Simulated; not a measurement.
Consider the following.

NaCl:
Space group Fm-3m (No. 225); a = b = c = 5.652 Å, α = β = γ = 90.00°

```csv
atom,site,symmetry,x,y,z
Na,4a,m-3m,0.0000,0.0000,0.0000
Cl,4b,m-3m,0.5000,0.5000,0.5000
```
(The calculation used a cell of 2 atoms; values per cell refer to that cell.)

This is the HSE06-relaxed structure.

All from plane-wave PAW HSE06, unless another level is named. Predict the band gap.

6.45 eV (direct).

Give the valence-band maximum.

at Γ.

The HSE06 relaxation kept the symmetry of its start. The hybrid was solved on a coarse mesh, the path and, where they were found, the r²SCAN edge points; its band edges are the extreme levels among these.

Potentials: the earlier of the program's two PAW sets. The files were generated under PBE; for other functionals the program regenerates the frozen cores, and for LDA and PBEsol the local potential too.
